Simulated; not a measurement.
ZrSi:
```
ZrSi
1.0
    1.88662    -4.98022     0.00000
    1.88662     4.98022     0.00000
    0.00000     0.00000     3.76972
Zr Si
2 2
Direct
  0.64515   0.35485   0.75000
  0.35485   0.64515   0.25000
  0.92141   0.07859   0.75000
  0.07859   0.92141   0.25000
```

Relaxed with PBE. Special points in fractions of this cell's reciprocal vectors: Γ (0.000, 0.000, 0.000); Y (-0.500, 0.500, 0.000); C0 (-0.286, 0.714, 0.000); Σ0 (0.286, 0.286, 0.000); Z (0.000, 0.000, 0.500); A0 (0.286, 0.286, 0.500); E0 (-0.286, 0.714, 0.500); T (-0.500, 0.500, 0.500); S (0.000, 0.500, 0.000); R (0.000, 0.500, 0.500).

List the band energies nearest the Fermi level at these points for plane-wave PAW PBE.

In eV from the Fermi level; about four levels below and three above (degenerate sets whole), none deeper than 8.9 eV; points with the same levels are listed once.

```json
[
 {"k": "Γ", "below": "-2.58 -2.58 -2.47 -0.79", "above": "0.42 0.45 1.09"},
 {"k": "Y", "below": "-2.89 -2.28 -2.15 -1.81", "above": "0.41 1.06 1.14"},
 {"k": "C0", "below": "-3.25 -2.49 -1.09 -0.48", "above": "0.18 0.76 1.38"},
 {"k": "Z", "below": "-2.62 -2.62 -2.03 -2.03", "above": "2.61 2.61 2.83 2.83"},
 {"k": "A0", "below": "-2.90 -2.90 -1.32 -1.32", "above": "1.72 1.72 3.21 3.21"},
 {"k": "T", "below": "-1.98 -1.98 -1.24 -1.24", "above": "0.58 0.58 1.42 1.42"},
 {"k": "S", "below": "-3.53 -2.59 -1.34 -0.47", "above": "0.49 0.94 2.18"},
 {"k": "R", "below": "-3.18 -3.18 -1.37 -1.37", "above": "2.42 2.42 3.27 3.27"}
]
```

Space group Cmcm. The workflow started from a Materials Project entry (that database holds measured and hypothetical structures alike); the Crystallography Open Database files this formula in space group No. 63, but the cells were not matched. Its standing as an ambient phase is unchecked. The PBE relaxation kept the symmetry of its start; whether a distortion lowers the energy is not shown. The run is not spin-polarised. Scalar-relativistic: spin–orbit coupling is off unless named, which matters more the heavier the elements.

Potentials: the earlier of the program's two PAW sets.
